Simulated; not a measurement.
## SrFeO3: from a guess to a relaxed structure

Level of theory: DFT PBE, scalar-relativistic, plane waves, PAW. Cutoff 420 eV, Gaussian smearing, Γ-centred meshes. Cell and atoms relax first on a coarse mesh and then on a finer one. In between, the cell is made exact in the group found at 0.06 Å. In metals the finer mesh still leaves noise of several meV/atom or more. The steps can't lower the symmetry of their start. Collinear spin, starting moments Fe 4.0 μB.

The cell of SrFeO3 is invented: random cell by space group and Wyckoff sites (R-3m, No. 166). Its size is a rough estimate.

```cif
data_structure
_symmetry_space_group_name_H-M 'P 1'
_symmetry_Int_Tables_number 1
_cell_length_a 5.4451
_cell_length_b 5.4451
_cell_length_c 5.4451
_cell_angle_alpha 44.793
_cell_angle_beta 44.793
_cell_angle_gamma 44.793
_cell_volume 72.91
loop_
_atom_site_label
_atom_site_type_symbol
_atom_site_fract_x
_atom_site_fract_y
_atom_site_fract_z
_atom_site_occupancy
Sr1 Sr 0.00000 0.00000 0.00000 1
Fe1 Fe 0.50000 0.50000 0.50000 1
O1 O 0.50000 0.50000 0.00000 1
O2 O 0.00000 0.50000 0.50000 1
O3 O 0.50000 0.00000 0.50000 1
```

The zero of energy is the elements' standard structures at the same level (O₂ as a molecule); no fitted shifts are applied.

Question: Where does the relaxation end?

Answer: The symmetry goes from R-3m (No. 166) to Pm-3m (No. 221). The end has the cubic perovskite type. The volume per atom shrinks by 22.2 %, from 14.6 to 11.3 Å³. The shortest distance goes from 2.07 Å (Sr–O and O–O) to 1.92 Å (Fe–O). The energy falls by about 2.9 eV/atom (the start's value is from the coarse mesh). The end is written in a standard setting, so origin, axes and order of atoms can differ from the start's. Conventional cell: a = 3.842 Å. Sr has 12 O at 2.72 Å and 8 Fe at 3.33 Å; around Fe lie 6 O at 1.92 Å and 8 Sr at 3.33 Å; around O lie 2 Fe at 1.92 Å, 4 Sr at 2.72 Å and 8 O at 2.72 Å.

```cif
data_structure
_symmetry_space_group_name_H-M 'Pm-3m'
_symmetry_Int_Tables_number 221
_cell_length_a 3.8418
_cell_length_b 3.8418
_cell_length_c 3.8418
_cell_angle_alpha 90.000
_cell_angle_beta 90.000
_cell_angle_gamma 90.000
_cell_volume 56.70
loop_
_atom_site_label
_atom_site_type_symbol
_atom_site_symmetry_multiplicity
_atom_site_Wyckoff_symbol
_atom_site_fract_x
_atom_site_fract_y
_atom_site_fract_z
_atom_site_occupancy
Sr1 Sr 1 a 0.00000 0.00000 0.00000 1
Fe1 Fe 1 b 0.50000 0.50000 0.50000 1
O1 O 3 c 0.50000 0.00000 0.50000 1
```

Question: How does it come out in energy, and is it a metal?

Answer: The formation energy is −1.99 eV/atom. The gap on the 10×10×10 mesh of the 5-atom cell is 0 eV (a metal), the net moment per atom is 0.69 μB and the moment by site is Fe 2.7; O 0.2 (×3) μB.

It lies below the elements, which doesn't yet make it stable against other compounds or structures.

The last run used collinear spin and Gaussian smearing of 0.10 eV. Another magnetic order may lie lower. A structure relaxed within its symmetry needn't be a true minimum. In all, the 3 runs took 5.1 min on 1 thread of Arm Neoverse V2 (shared host). Site moments count only spheres around the atoms; the net moment includes the space between them.
